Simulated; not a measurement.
**How far is this GaSb4 from the hull?**

The calculation used DFT PBE, scalar-relativistic, plane waves, PAW. Settings: cutoff 420 eV, Γ-centred meshes spaced at most about 0.3 Å⁻¹, and about 0.25 Å⁻¹ or finer for metals (2π included), Gaussian smearing. No spin polarisation.

Formation energies are uncorrected and refer to the elements' standard structures at the same level.

All energies are static (0 K, no zero-point motion). Spin–orbit coupling, which can matter for Sb, is left out.

The competitors are the elements and 3 reference phases of this chemical system (from databases or known types: Ga3Sb, GaSb, GaSb3), relaxed at the same level; other known phases may be missing.

The candidate was reached from: VAu4 type (I4/m).

Space group I4/m (No. 87). a = 8.268 Å, b = 8.268 Å, c = 3.816 Å, α = 90.00°, β = 90.00°, γ = 90.00°
```tsv
atom	site	symmetry	x	y	z
Ga	2a	4/m..	0.0000	0.0000	0.0000
Sb	8h	m..	0.2040	0.6051	0.0000
```

The lowest competing mixture at this composition:

| phase | space group | source | share of atoms | ΔE_f (eV/atom) |
| --- | --- | --- | --- | --- |
| Sb | - | element | 0.6000 | -0.0015 |
| GaSb | F-43m (No. 216) | COD | 0.4000 | -0.166 |

The lowest database cell of Sb (-0.0015) lies slightly below the reference, hence the non-zero entry.

Task: What are the hull's energy here, the candidate's formation energy and its margin?

Result: The hull lies at -0.067 eV/atom, the weighted sum of the last column. The candidate has 0.197 eV/atom, which is 0.26 eV/atom above it. The candidate matches no cell in the subsets of the Crystallography Open Database and the Materials Project at hand. A phase this far over the hull is unlikely to be made.
